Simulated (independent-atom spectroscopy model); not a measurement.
Simulated ion backscattering from a thin film (Rutherford cross sections with L'Ecuyer screening, mean atomic weights, no energy loss or resonances); ideal resolution, and atoms about as light as the ion give no peak. Conditions: 0.3 MeV ¹H ions, scattering angle 150°.

Question: Which composition gives this spectrum?

```
energy (keV)  relative intensity
       266.8                15.7
       290.6               100.0
```

In this model the signal per atom, relative to the largest, is 0.105 for the peak at 266.8, 1.00 for the peak at 290.6.

A. Sn₂S
B. SnS
C. Sn₄S₃
D. Sn₂S₃

Answer: D. Assignments: 266.8 S, 290.6 Sn. Intensity over signal per atom gives S 15.7/0.105 ≈ 150, Sn 100.0/1.00 ≈ 100, in the ratio 3 : 2.
